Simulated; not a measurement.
The relaxed structure here is a generated cell of BeRh: the first start was made by placing the elements on the sites of a structure type, and the end was not matched to a known phase here, so it may be hypothetical.

A relaxed structure of BeRh. Space group Fd-3m (No. 227), AFLOW prototype AB_cF16_227_a_b (B32, as in NaTl). These are PBEsol (plane waves to 420 eV, PAW, scalar-relativistic) values and carry that method's errors.

```cif
data_Be2Rh2
_chemical_formula_sum 'Be2 Rh2'
_space_group_name_H-M_alt 'P 1'
_space_group_IT_number 1
_cell_length_a 4.02303
_cell_length_b 4.02303
_cell_length_c 4.02303
_cell_angle_alpha 60.000
_cell_angle_beta 60.000
_cell_angle_gamma 60.000
loop_
_space_group_symop_operation_xyz
  'x, y, z'
loop_
_atom_site_label
_atom_site_type_symbol
_atom_site_fract_x
_atom_site_fract_y
_atom_site_fract_z
_atom_site_occupancy
Be1 Be 0.75000 0.75000 0.75000 1
Be2 Be 0.50000 0.50000 0.50000 1
Rh1 Rh 0.00000 0.00000 0.00000 1
Rh2 Rh 0.25000 0.25000 0.25000 1
```

```yaml
volume_per_atom: 11.51 Å³
band_gap: zero (metallic)
Density of states at the Fermi level: about 1.5 states/eV/atom (0.05 eV Fermi–Dirac broadening, 14×14×14 k-mesh)
shortest_distances: Be–Be 2.46 Å; Be–Rh 2.46 Å; Rh–Rh 2.46 Å
k-mesh: 14×14×14
```

No spin polarisation in the result. A magnetic state may lie lower.

The run could not lower the symmetry of its start; a shaken copy of this end point relaxes with PBEsol to Pm-3m (No. 221), 0.57 eV/atom lower.
